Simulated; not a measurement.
The relaxed structure here is a generated cell of MoP: the first start was made by placing the elements on the sites of a structure type, and the end was not matched to a known phase here, so it may be hypothetical.

The end point of a relaxation of MoP. Space group P4/nmm (No. 129), AFLOW prototype AB_tP4_129_c_c (B11, as in TiCu). All values below come from PBEsol (plane waves to 420 eV, PAW, scalar-relativistic).

```cif
data_Mo2P2
_chemical_formula_sum 'Mo2 P2'
_space_group_name_H-M_alt 'P 1'
_space_group_IT_number 1
_cell_length_a 3.13329
_cell_length_b 3.13329
_cell_length_c 5.52161
_cell_angle_alpha 90.000
_cell_angle_beta 90.000
_cell_angle_gamma 90.000
loop_
_space_group_symop_operation_xyz
  'x, y, z'
loop_
_atom_site_label
_atom_site_type_symbol
_atom_site_fract_x
_atom_site_fract_y
_atom_site_fract_z
_atom_site_occupancy
Mo1 Mo 0.50000 0.00000 0.67529 1
Mo2 Mo 0.00000 0.50000 0.32471 1
P1 P 0.50000 0.00000 0.13830 1
P2 P 0.00000 0.50000 0.86170 1
```

```json
{
  "volume_per_atom": "13.55 Å³",
  "band_gap": "zero (metallic)",
  "Density of states at the Fermi level": "about 0.39 states/eV/atom (0.05 eV Fermi–Dirac broadening, 15×15×9 k-mesh)",
  "shortest_distances": "Mo–P 2.44 Å; P–P 2.69 Å; Mo–Mo 2.94 Å",
  "k-mesh": "15×15×9"
}
```

No spin polarisation in the result.

The run could not lose the symmetry of its start: the end is stationary, and may be a saddle point rather than a minimum.
